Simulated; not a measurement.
A run. Input:

Input:
```yaml
crystal:
  lattice:
    - [1.9618594726, -3.5050960362, 0.0]
    - [1.9618594726, 3.5050960362, 0.0]
    - [0.0, 0.0, 17.1391146178]
  atoms:
    - { symbol: Cu, position: [0.3474916856, 0.6525083144, 0.1112878363] }
    - { symbol: Cu, position: [0.6525083144, 0.3474916856, 0.8887121637] }
    - { symbol: Cu, position: [0.6525083144, 0.3474916856, 0.6112878363] }
    - { symbol: Cu, position: [0.3474916856, 0.6525083144, 0.3887121637] }
    - { symbol: Cu, position: [0.4205534775, 0.5794465225, 0.75] }
    - { symbol: Cu, position: [0.5794465225, 0.4205534775, 0.25] }
    - { symbol: Se, position: [0.7465329568, 0.2534670432, 0.75] }
    - { symbol: Se, position: [0.2534670432, 0.7465329568, 0.25] }
    - { symbol: Se, position: [0.9854413331, 0.0145586669, 0.5699078817] }
    - { symbol: Se, position: [0.0145586669, 0.9854413331, 0.4300921183] }
    - { symbol: Se, position: [0.0145586669, 0.9854413331, 0.0699078817] }
    - { symbol: Se, position: [0.9854413331, 0.0145586669, 0.9300921183] }
kpoints:
  mp_grid: { grid: [12, 12, 3] }
hamiltonian:
  xc: r2scan
  pseudopotentials: { paw: { folder: ./paw }, kind: paw }
scf:
  occupations: { method: gaussian, width: 0.05 }
relax:
  f_tol: 0.01
  max_steps: 60
  cell: { stress_tol: 0.015 }
output: { eigenvalues: true }
```

Output (shortened):

```
Pseudopotential: Cu, paw, valence charge 19
Pseudopotential: Se, paw, valence charge 16
Functional definition: r2SCAN
Crystal: 12 atoms, lattice volume = 235.714 Å³
Basis set: ecut = 500 eV, 5997 PW (Γ), exchange–correlation on 120×120×500 points (64 copies of the dense FFT grid, shifted against one another)
Bands: 126, of which v1, the nominal top of the filled ones, is band 105 counted from 1 (104 counted from 0)
Symmetry: 8 space group operations
Space group: Cmcm (ITA 63), of the structure as read, at distance tolerance 6.2e-5 Å
k-points: 86 of 432
SCF 1 converged in 11 iterations: F = -72658.566248 eV  dr2 = 6.94e-8
relax step   1: F+E_penalty+E_count = -72658.56624836 eV  Δ(F+E_penalty+E_count) = +0.000e0 eV  max|allowed force component| = 2.140e-2 eV/Å  Δτ_max = 0.0000 Å  P = +0.003 GPa  Ω = 235.714 Å³  (11 SCF iters, dr2 threshold 1.00e-7 eV, accepted)
Crystal: 12 atoms, lattice volume = 235.802 Å³
Basis set: ecut = 500 eV, 6013 PW (Γ), exchange–correlation on 120×120×500 points (64 copies of the dense FFT grid, shifted against one another)
the search or the solves at the SCF's close seem to have found levels that the self-consistency loop had missed (the run counts 1) …
SCF 2 converged in 7 iterations: F = -72658.566942 eV  dr2 = 1.53e-8
relax step   2: F+E_penalty+E_count = -72658.56694161 eV  Δ(F+E_penalty+E_count) = -6.933e-4 eV  max|allowed force component| = 2.218e-2 eV/Å  Δτ_max = 0.0058 Å  P = -0.009 GPa  Ω = 235.802 Å³  energy of the carried Pulay correction = -2.417e-5 eV  (7 SCF …
Crystal: 12 atoms, lattice volume = 235.793 Å³
Basis set: ecut = 500 eV, 6005 PW (Γ), exchange–correlation on 120×120×500 points (64 copies of the dense FFT grid, shifted against one another)
SCF 3 converged in 8 iterations: F = -72658.567479 eV  dr2 = 7.86e-9
relax step   3: F+E_penalty+E_count = -72658.56747863 eV  Δ(F+E_penalty+E_count) = -5.370e-4 eV  max|allowed force component| = 6.765e-3 eV/Å  Δτ_max = 0.0203 Å  P = +0.020 GPa  Ω = 235.793 Å³  energy of the carried Pulay correction = -2.170e-5 eV  (8 SCF …
Crystal: 12 atoms, lattice volume = 236.152 Å³
Basis set: ecut = 500 eV, 6009 PW (Γ), exchange–correlation on 120×120×500 points (64 copies of the dense FFT grid, shifted against one another)
SCF 4 converged in 8 iterations: F = -72658.567178 eV  dr2 = 2.68e-9
relax step   4: F+E_penalty+E_count = -72658.56717838 eV  Δ(F+E_penalty+E_count) = +3.003e-4 eV  max|allowed force component| = 1.419e-2 eV/Å  Δτ_max = 0.0156 Å  P = -0.039 GPa  Ω = 236.152 Å³  energy of the carried Pulay correction = -1.204e-4 eV  (8 SCF …
Crystal: 12 atoms, lattice volume = 235.915 Å³
SCF 5 converged in 11 iterations: F = -72658.567623 eV  dr2 = 5.63e-13
relax step   5: F+E_penalty+E_count = -72658.56762299 eV  Δ(F+E_penalty+E_count) = -1.444e-4 eV  max|allowed force component| = 6.203e-4 eV/Å  Δτ_max = 0.0065 Å  P = +0.002 GPa  Ω = 235.915 Å³  energy of the carried Pulay correction = -5.524e-5 eV  (11 SCF iters, accepted)
Crystal: 12 atoms, lattice volume = 235.915 Å³
Basis set: ecut = 500 eV, 6005 PW (Γ), exchange–correlation on 120×120×512 points (64 copies of the dense FFT grid, shifted against one another)
SCF 6 converged in 7 iterations: F = -72658.567700 eV  dr2 = 9.76e-13
relax step   6: F+E_penalty+E_count = -72658.56769954 eV  Δ(F+E_penalty+E_count) = -7.655e-5 eV  max|allowed force component| = 6.484e-4 eV/Å  Δτ_max = 0.0000 Å  P = +0.002 GPa  Ω = 235.915 Å³  stress off target by 4.37e-3 GPa  SCF on the basis re-selected at …
SCF converged after 7 iterations
Free energy (F): -72658.567700 eV
Harris-Foulkes:  -72658.567700 eV  (|F-HF|=1.46e-11)
Internal energy: -72658.563284 eV  (E = F + TS)
E sigma→0 (E₀):  -72658.565492 eV
Entropy (-TS):   -0.004416 eV (-0.368 meV/atom)
Fermi energy:    9.228413 eV
--- Per-component energies (eV) ---
  E_band       = -5390.988633
  E_kinetic    = 2219.818624
  E_local      = -49916.126846  (includes V_loc(G=0)·N_el)
  E_nonlocal   = 3304.570766
  E_hartree    = 23011.481429
  E_xc         = -854.000571
  E_vxc        = -1120.252637  (∫ρ·V_xc dr)
  E_paw        = -23867.652063  (= ΣΔE_a)
  E_vpaw       = -5965.076191  (= ΣTr[D̂ρ^β])
  E_aug_tail   = 0.002435  (compensation charges beyond the density's cutoff)
  E_vtau       = 63.112424  (kinetic-family band-sum trace: ∫τ·v_τ [+ j·A + Jᵃ·Aᵃ] dr)
  E_ewald      = -26544.261858
  E_core_change = -12.395201  (= ΣΔE_core)
  E_smearing   = -0.004416  (= −TS)
  E_closure    = 0.000000  (closes the sum)
  Σ components = -72658.567700   (vs F -72658.567700, Δ=0.00e0)
--- Forces (eV/Å), atoms counted from 1 ---
  atom   1  Cu     0.00000000     0.00034942     0.00004103
  atom   2  Cu     0.00000000    -0.00034942    -0.00004103
  atom   3  Cu     0.00000000    -0.00034942     0.00004103
  atom   4  Cu     0.00000000     0.00034942    -0.00004103
  atom   5  Cu     0.00000000     0.00064631     0.00000000
  atom   6  Cu     0.00000000    -0.00064631     0.00000000
  atom   7  Se     0.00000000     0.00027768     0.00000000
  atom   8  Se     0.00000000    -0.00027768     0.00000000
  atom   9  Se     0.00000000    -0.00064838    -0.00024229
  atom  10  Se     0.00000000     0.00064838     0.00024229
  atom  11  Se     0.00000000     0.00064838    -0.00024229
  atom  12  Se     0.00000000    -0.00064838     0.00024229
  max |Σ_I F_I| component: 1.04e-17 eV/Å
--- Stress (GPa, compression-positive) ---
        0.004368       0.000000       0.000000
        0.000000      -0.001140       0.000000
        0.000000       0.000000       0.002872
  P = ⅓ Tr σ = 0.0020 GPa (0.020 kbar)
--- Band table (eV; the first three rows and the last of 86) ---
  k-point 0: bands = ["-106.6784", "-106.6784", "-106.6121", "-106.6121", "-106.6121", "-106.6121", "-62.6066", "-62.6066", "-62.5583", "-62.5583", "-62.4823", "-62.4823", "-62.4823", "-62.4823", "-62.4624", "-62.4624", "-62.4624", "-62.4624", "-62.4221", …
  k-point 1: bands = ["-106.6784", "-106.6784", "-106.6121", "-106.6121", "-106.6121", "-106.6121", "-62.6066", "-62.6066", "-62.5583", "-62.5583", "-62.4823", "-62.4823", "-62.4823", "-62.4823", "-62.4624", "-62.4624", "-62.4624", "-62.4624", "-62.4221", …
  k-point 2: bands = ["-106.6784", "-106.6784", "-106.6121", "-106.6121", "-106.6121", "-106.6121", "-62.6066", "-62.6066", "-62.5583", "-62.5583", "-62.4823", "-62.4823", "-62.4823", "-62.4823", "-62.4624", "-62.4624", "-62.4624", "-62.4624", "-62.4221", …
  k-point 85: bands = ["-106.6784", "-106.6784", "-106.6121", "-106.6121", "-106.6121", "-106.6121", "-62.6069", "-62.6069", "-62.5583", "-62.5583", "-62.4825", "-62.4825", "-62.4824", "-62.4824", "-62.4625", "-62.4625", "-62.4625", "-62.4625", "-62.4220", …
--- Relaxed structure (5 steps of the walk, 4 accepted, 1 SCFs on fresh bases) ---
  F+E_penalty+E_count = -72658.56769954 eV   max|allowed force component| = 6.484e-4 eV/Å   (the final SCF, on the basis selected at the relaxed cell)
  cell:  # Å, volume = 235.9150 Å³
    - [1.9700998362815774, -3.488962821623852, 6.478245736164838e-19]
    - [1.9700998362815774, 3.488962821623852, -6.478245736164799e-19]
    - [0.0, -3.1677133821068174e-18, 17.160937880607392]
  atoms:
    - { symbol: Cu, position: [0.3475944461054956, 0.6524055538945043, 0.11092159372080289] }
    - { symbol: Cu, position: [0.6524055538945043, 0.3475944461054956, 0.8890784062791971] }
    - { symbol: Cu, position: [0.6524055538945043, 0.3475944461054956, 0.6109215937208029] }
    - { symbol: Cu, position: [0.3475944461054956, 0.6524055538945043, 0.38907840627919715] }
    - { symbol: Cu, position: [0.4161107628504514, 0.5838892371495485, 0.75] }
    - { symbol: Cu, position: [0.5838892371495485, 0.4161107628504514, 0.25] }
    - { symbol: Se, position: [0.7438929720983088, 0.25610702790169104, 0.75] }
    - { symbol: Se, position: [0.25610702790169104, 0.7438929720983088, 0.25] }
    - { symbol: Se, position: [0.9861024591580846, 0.013897540841915301, 0.5698442540473616] }
    - { symbol: Se, position: [0.013897540841915301, 0.9861024591580846, 0.4301557459526382] }
    - { symbol: Se, position: [0.013897540841915301, 0.9861024591580846, 0.06984425404736173] }
    - { symbol: Se, position: [0.9861024591580846, 0.013897540841915301, 0.9301557459526384] }
```

Cost: very roughly 30 core-minutes on shared cores.

The workflow started from a Materials Project entry (that database holds measured and hypothetical structures alike); the Crystallography Open Database copy checked does not list it. COD files the formula under space group No. 194, so this cell is another polymorph or a model. Its standing as an ambient phase is unchecked. The cell was relaxed with r²SCAN under the symmetry of its start; whether a distortion lowers the energy is not shown. The run is not spin-polarised. Scalar-relativistic: spin–orbit coupling is off unless named, which matters more the heavier the elements.

Potentials: the earlier of the program's two PAW sets. The files were generated under PBE; for other functionals the program regenerates the frozen cores, and for LDA and PBEsol the local potential too.

The program is a plane-wave DFT code.
